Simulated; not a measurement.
**SnBi3: how the plane-wave cutoff moves the results**

The calculation used an electronic-structure code, DFT r2SCAN, scalar-relativistic, plane waves, PAW.

```yaml
crystal:
  lattice:
    - [-2.35058, 2.35058, 5.66404]
    - [2.35058, -2.35058, 5.66404]
    - [2.35058, 2.35058, -5.66404]
  atoms:
    - { symbol: Sn, position: [0.00000, 0.00000, 0.00000] }
    - { symbol: Bi, position: [0.50000, 0.50000, 0.00000] }
    - { symbol: Bi, position: [0.25000, 0.75000, 0.50000] }
    - { symbol: Bi, position: [0.75000, 0.25000, 0.50000] }
```

The Γ-centred k-mesh is 12×12×12, the occupation rule is Gaussian smearing, 0.1 eV and the spin treatment is unpolarised. The valence charge of the PAW sets is Sn 14, Bi 15.

The atoms are held and the plane-wave cutoff is swept. Energies are extrapolated to zero smearing and count from the reference run, 850 eV. The cell isn't necessarily relaxed at this level. Spin–orbit coupling is left out. Pressure is positive in compression and holds a correction for the finite cutoff (Pulay stress).

Times are rough; the reference took 2.3 min on 1 thread of Oxide Virtual Turin-like Processor (Zen 5), on a shared host, peak memory 2.3 GiB.

Question: Tried: 150, 200, 250, 300, 350, 380, 460, 500, 520, 600, 700, 850 eV. From which plane-wave cutoff on does the energy per atom stay within 100, 10 and 1 meV of the reference?

Answer: 300 for 100 meV, 350 for 10 meV, 600 for 1 meV. The reference itself isn't shown to be converged.

```tsv
cutoff (eV)	ΔE (meV/atom)	P (GPa)	plane waves at Γ	wall time (s)
150	63194	-4.91	543	14
200	8402	-0.17	833	14
250	983	-0.47	1091	17
300	84.6	-0.69	1491	32
350	7.33	-0.70	1865	30
380	4.58	-0.71	2131	29
460	2.04	-0.71	2831	37
500	1.24	-0.71	3133	44
520	1.03	-0.71	3397	54
600	0.70	-0.71	4175	77
700	0.45	-0.71	5257	130
850	0.00	-0.71	7051	140
```